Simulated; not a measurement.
**Ba₂PCl: two-dimensional strain map**

Method: DFT r2SCAN, scalar-relativistic, plane waves, PAW. Settings: plane waves to 500 eV, k-mesh 6×6×6 (Γ-centred), Gaussian smearing 0.05 eV. Spin–orbit coupling is left out, which matters for the heavy elements here. No spin polarisation. Energies are free energies at this smearing, counted from the undisturbed cell; pressure is positive in compression.

The undisturbed cell (as given, not relaxed at this level; it stands at -0.3 GPa, and it needn't be the usual structure):

```
CELL_PARAMETERS angstrom
2.31550 1.33685 7.57000
-2.31550 1.33685 7.57000
0.00000 -2.67371 7.57000
ATOMIC_POSITIONS crystal
Ba 0.24500 0.24500 0.24500
Ba 0.75500 0.75500 0.75500
P 0.50000 0.50000 0.50000
Cl 0.00000 0.00000 0.00000
```

The cell is strained by p along both x and y and by q along z, fractional coordinates fixed. Points are written (p, q).

Energy above the undisturbed cell in meV/atom (a dash: not computed):

```csv
p \ q,-0.030,-0.015,0.000,0.015,0.030
-0.030,29.2,22.3,18.8,18.5,21.4
-0.015,8.7,5.3,4.9,7.6,13.2
0.000,-2.1,-2.4,0.0,5.2,13.1
0.015,-4.0,-1.7,3.2,10.7,20.6
0.030,2.2,6.8,13.8,23.2,34.9
```

Pressure in GPa:

| p \ q | -0.030 | -0.015 | 0.000 | 0.015 | 0.030 |
| --- | --- | --- | --- | --- | --- |
| -0.030 | 3.7 | 2.9 | 2.1 | 1.4 | 0.8 |
| -0.015 | 2.2 | 1.5 | 0.8 | 0.2 | -0.3 |
| 0.000 | 0.8 | 0.2 | -0.3 | -0.8 | -1.3 |
| 0.015 | -0.3 | -0.8 | -1.3 | -1.8 | -2.2 |
| 0.030 | -1.3 | -1.8 | -2.2 | -2.5 | -2.9 |

Gap on the k-mesh in eV:

| p \ q | -0.030 | -0.015 | 0.000 | 0.015 | 0.030 |
| --- | --- | --- | --- | --- | --- |
| -0.030 | 1.05 | 1.03 | 1.01 | 0.98 | 0.94 |
| -0.015 | 1.12 | 1.11 | 1.09 | 1.05 | 1.02 |
| 0.000 | 1.20 | 1.18 | 1.16 | 1.12 | 1.09 |
| 0.015 | 1.26 | 1.25 | 1.22 | 1.19 | 1.15 |
| 0.030 | 1.32 | 1.30 | 1.27 | 1.24 | 1.21 |

Time and hardware: 25 of the runs behind this (r2SCAN single point; inputs of 4 atoms) took 11 to 21 s of wall time each (median 12 s), on one thread of Arm Neoverse V1 or Arm Neoverse V2. Launch command: `dft run input.yaml --threads 1 --pin off --max-ram 2560MiB --backend cpu --events-out ev --progress --plain --runs-dir out`. The hosts were shared, so the times are rough. The program was a development build.
